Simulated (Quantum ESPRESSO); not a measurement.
Quadrupole interaction in Sr₂IBrF₂ (changed cell)

```yaml
crystal:
  lattice:
    - [4.25028, 0.00000, 0.00000]
    - [0.00000, 4.25028, 0.00000]
    - [0.00000, 0.00000, 8.34988]
  atoms:
    - { symbol: Sr, position: [0.00000, 0.50000, 0.84789] }
    - { symbol: Sr, position: [0.50000, 0.00000, 0.17485] }
    - { symbol: I, position: [0.50000, 0.00000, 0.64637] }
    - { symbol: Br, position: [0.00000, 0.50000, 0.32077] }
    - { symbol: F, position: [0.50000, 0.50000, 0.00506] }
    - { symbol: F, position: [0.00000, 0.00000, 0.00506] }
```
The cell was made here from a computed Materials Project entry: one of 2 Br replaced by I, cell and atoms relaxed (PBE without dispersion, pw.x of a modified build of Quantum ESPRESSO, symmetry kept). The parent is SrBrF in P4/nmm; whether this form has been observed was not checked. The swapped cell is a model, not a known phase. Stability against distortions was not tested. The layers lie 2.7 Å apart; this gap hangs on dispersion, and neither it nor the stacking was checked against the measured crystal.

Principal values are ordered |Vxx| ≤ |Vyy| ≤ |Vzz|, η = (Vxx − Vyy)/Vzz, and C_Q = eQVzz/h is given by its size. Cores are frozen. Against all-electron runs on small test molecules, this scheme's |Vzz| missed by −5 % on Br, −6 to +4 % (−29 % in KF) on F. Sr, I had no test against all-electron runs. Spin–orbit coupling is left out, a limit on I. The structure is static (0 K, no zero-point motion).

Quadrupole moments taken as inputs (sizes, barn, from the tables of PySCF and pymatgen): ⁸⁷Sr 0.305, ¹²⁷I 0.696, ⁷⁹Br 0.313.

### Question
What do the calculations give at each independent site (field gradients by the PAW reconstruction of the field gradient on a scalar-relativistic PBE ground state (Quantum ESPRESSO, JTH datasets), 22.5 Ha, k-mesh 5×5×3 through Γ)?

### Answer
```tsv
site	site symmetry	Vzz (10²¹ V/m²)	η_Q	∣C_Q∣ (MHz)
Sr1 (atom 1)	4mm	3.18	0.00	23.4 (⁸⁷Sr)
Sr2 (atom 2)	4mm	3.30	0.00	24.3 (⁸⁷Sr)
I (atom 3)	4mm	-0.29	0.00	4.90 (¹²⁷I)
Br (atom 4)	4mm	-7.89	0.00	59.7 (⁷⁹Br)
F (atoms 5, 6)	2mm	0.35	0.23	–
```
